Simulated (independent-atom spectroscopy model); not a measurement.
Calculated thin-foil intensities (RBEB ionisation, xraylib yields and rates) for an ideal detector. Only a fixed set of main lines is modelled (Kα, Kβ; from Sc Lℓ, Lη, Lα, Lβ1-4,6,15, Lγ1-3; from Gd Mα and Mβ, which are rough), and Siegbahn partners within 80 eV are merged at their weighted mean. Lines under 0.5 % are left out. Conditions: 100 keV beam, spectrum up to 10 keV.

Q: Every element of the compound shows at least one peak. Which elements are present, and in what ratio?

```
energy (keV)  relative intensity
       1.979                88.4
       2.010               100.0
       2.052                34.2
       2.136                 4.4
       8.041                 2.3
       9.167                47.8
```

In this model the signal per atom, relative to the largest, is 1.00 for the peak at 1.979, 0.565 for the peak at 2.010.

A: P₂Ir. Assignments: 1.979 Ir Mα1,2, 2.010 P Kα1,2, 2.052 Ir Mβ, 2.136 P Kβ1,3, 8.041 Ir Lℓ, 9.167 Ir Lα1,2. Intensity over signal per atom gives Ir 88.4/1.00 ≈ 88, P 100.0/0.565 ≈ 180, in the ratio 1 : 2.
